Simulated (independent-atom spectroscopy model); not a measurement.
**PrTiGe: microprobe k-ratios**

Material: PrTiGe, density 6.507 g/cm³ (from a cell in the Crystallography Open Database). k-ratios are calculated against notional pure-element standards by Monte Carlo with 8000 tracks; absorption is included, secondary fluorescence is not, and H to Be give no line.

Beam 10 keV at normal incidence, take-off angle 40°.

```
 line  mass share (%)  k-ratio  k / mass fraction  escaping fraction  mean depth (nm)
Pr Lα            53.9    0.488               0.91               0.97               91
Ti Kα            18.3    0.208               1.14               0.97              100
Ge Lα            27.8    0.190               0.68               0.55              140
```

Run: 0.50 s of CPU time on 1 thread of Intel(R) Xeon(R) Processor @ 2.60GHz (shared host), peak memory 0.87 GiB. The time includes the standards where they had not yet been cached.
